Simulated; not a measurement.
**From a trial cell to the properties of CrB-type PaS**

Level of theory: DFT, PBE, scalar-relativistic, collinear spin; plane waves to 420 eV with PAW datasets, 10×10×8 k-mesh, Gaussian smearing of 0.05 eV; PAW files: the program's generated set soft_2.

This is a trial structure: such lanthanide and actinide compounds mostly take the rock-salt structure.

The first cell:

```yaml
crystal:
  lattice:
    - [2.04364, -5.40038, 0.00000]
    - [2.04364, 5.40038, 0.00000]
    - [0.00000, 0.00000, 4.02743]
  atoms:
    - { symbol: Pa, position: [0.85475, 0.14525, 0.25000] }
    - { symbol: Pa, position: [0.14525, 0.85475, 0.75000] }
    - { symbol: S, position: [0.56400, 0.43600, 0.25000] }
    - { symbol: S, position: [0.43600, 0.56400, 0.75000] }
```

Starting moments (μB, in the order of the atoms): 2.0, 2.0, 0.0, 0.0.

The steps in volume:

| run | level | k-mesh | kind | V (Å³/atom) | P (GPa) | E − E(final) (meV/atom) | gap on the mesh (eV) | largest moment (μB) |
| --- | --- | --- | --- | --- | --- | --- | --- | --- |
| 1 | PBE | 6×6×6 | fixed cell | 22.22 | -7.5 | – | metal | 0.54 |
| 2 | PBE | 6×6×6 | shape and atoms relaxed, volume fixed | 22.22 | -3.8 | – | metal | 0.25 |
| 3 | PBE | 6×6×6 | shape and atoms relaxed, volume fixed | 21.66 | -4.0 | – | metal | 0.22 |
| 4 | PBE | 6×6×6 | shape and atoms relaxed, volume fixed | 20.58 | -1.3 | – | metal | 0.00 |
| 5 | PBE | 6×6×6 | shape and atoms relaxed, volume fixed | 20.14 | 0.9 | – | metal | 0.00 |
| 6 | PBE | 6×6×6 | shape and atoms relaxed, volume fixed | 20.31 | -0.1 | – | metal | 0.00 |
| 7 | PBE | 10×10×8 | shape and atoms relaxed, volume fixed | 20.31 | 0.2 | 0.0 | metal | 0.00 |
| 8 | PBE | 10×10×8 | shape and atoms relaxed, volume fixed | 20.39 | -0.3 | 0.0 | metal | 0.00 |
| 9 | PBE | 10×10×8 | shape and atoms relaxed, volume fixed | 20.34 | 0.0 | 0.0 | metal | 0.00 |

At this volume the pressure is 0.04 GPa.

The final structure (symmetry read at 0.01 Å). Symmetry: Cmcm, No. 63, orthorhombic system. The conventional cell has a = 3.542 Å, b = 10.885 Å, c = 4.221 Å, α = 90.00°, β = 90.00°, γ = 90.00°. Around Pa (site symmetry m2m) lie 5 S at 2.76 to 2.77 Å. S (site symmetry m2m) is surrounded by 5 Pa at 2.76 to 2.77 Å. (Shells end 15 % past the nearest neighbour.)

- None of 2 magnetic starts ended more than 0.5 meV/atom under the solution without spin polarisation.
- At the final geometry the gap, band path included, is zero (metallic) and no site carries a moment.
- The runs in the table took roughly 29 core-minutes.

Spin–orbit coupling, which matters for such heavy elements, is left out. The run wasn't fully tested for a lower electronic state.
